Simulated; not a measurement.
In r²SCAN in a plane-wave PAW code, CdTe in the wurtzite structure (P6_3mc) relaxes to a = 4.633 Å, c = 7.596 Å. Cd has 4 nearest neighbours from 2.84 Å (tetrahedral); Te has 4 nearest neighbours from 2.84 Å (tetrahedral). Its formation energy from the elements is -0.56 eV/atom, with no fitted shifts.

The Kohn–Sham gap is 1.21 eV (direct). The valence maximum lies at Γ and the conduction minimum at Γ. HSE06 on the same cell gives 1.55 eV. Gap from r²SCAN with spin–orbit coupling: 0.94 eV. Electrons at the band edge weigh 0.086, 0.097, 0.097 mₑ (principal values).

The bulk modulus is 40.0 GPa. The relaxed-ion elastic constants in GPa are C11 = 59.3, C12 = 33.1, C13 = 26.6, C33 = 69.4, C44 = 11.5. The elastic constants imply a Debye temperature near 159 K. Without the LO–TO term the highest mode at Γ lies at 142 cm⁻¹. Bader charges are Cd +0.62, Te -0.62 e.

The first step of the workflow began from a Materials Project structure, measured or hypothetical; the Crystallography Open Database copy checked does not list it. It is not the phase usual at ambient conditions (space group No. 216). The cell was relaxed with r²SCAN under the symmetry of its start; whether a distortion lowers the energy is not shown. The references are the lowest solids computed at this level, not always the standard phases. Spin–orbit coupling is left out wherever it is not named.

Potentials: the earlier of the program's two PAW sets. The files were generated under PBE; for other functionals the program regenerates the frozen cores, and for LDA and PBEsol the local potential too.
